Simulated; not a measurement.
Phonons of a relaxed structure of Pd by density-functional perturbation theory (low response-accuracy setting, no LO–TO term) at Γ and zone-boundary points with q components 0 or ½ of the primitive reciprocal vectors. The numbers are results of r2SCAN (plane waves to 500 eV, PAW, scalar-relativistic), not measurements. Γ-centred k-mesh 20×20×20, Fermi–Dirac smearing 0.05 eV. The values are rounded to 5 cm⁻¹; in metals and narrow-gap cells they move by 10 % and more with mesh and smearing.

```
Pd
1.0
    0.00000     1.95417     1.95417
    1.95417     0.00000     1.95417
    1.95417     1.95417     0.00000
Pd
1
Direct
  0.50000   0.50000   0.50000
```

Space group Fm-3m (No. 225), fcc (Cu type).

| q | wavenumbers (cm⁻¹; i marks imaginary) |
|---|---|
| Γ | 0 (×3) |
| L (½, 0, 0) | 110 (×2), 225 |
| X (½, ½, 0) | 150 (×2), 215 |

What do these wavenumbers say about the structure?

No instability shows at these points (nothing beyond 15i cm⁻¹, the threshold used here). Other wavevectors were not sampled, so this does not prove stability.

The calculation was run without spin polarisation, so a ferromagnetic state was not tried; Pd is close to ferromagnetism, and functionals of this kind can give it a moment.
